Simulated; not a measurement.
AlBiN$_{2}$:
```
CELL_PARAMETERS angstrom
      3.28012     0.00000     0.00000
     -1.64006     2.84067     0.00000
      0.00000     0.00000     6.50447
ATOMIC_POSITIONS crystal
  Bi 0.33333 0.66667 0.99404
  N  0.33333 0.66667 0.45520
  Al 0.66667 0.33333 0.50827
  N  0.66667 0.33333 0.81249
```

Relaxed with PBEsol.

Problem. Decompose the optical modes at the zone centre into irreducible representations, and say which are infrared and Raman allowed.

Solution. Point group 3m: Γ_opt = 3A1 + 3E. Infrared: A1, E. Raman: A1, E.

Problem. Assign frequencies (DFPT, plane-wave PAW PBEsol).

Solution. E 95, A1 208, E 411, A1 443, A1 607, E 609 cm⁻¹.

Space group P3m1. The start of the workflow was typed in or built on a structure type; neither database checked (COD, Materials Project) lists it. Whether it is the stable phase at ambient conditions was not checked. The PBEsol relaxation kept the symmetry of its start; its stability against distortions is not shown here. The volume moved by 20 % from the start of the relaxation. As this level gives no gap, phonon frequencies hold no LO–TO term and depend on the k-mesh and smearing (Fermi–Dirac, 0.1 eV here). Scalar-relativistic: spin–orbit coupling is off unless named, which matters more the heavier the elements.

Potentials: the earlier of the program's two PAW sets. The files were generated under PBE; for other functionals the program regenerates the frozen cores, and for LDA and PBEsol the local potential too.
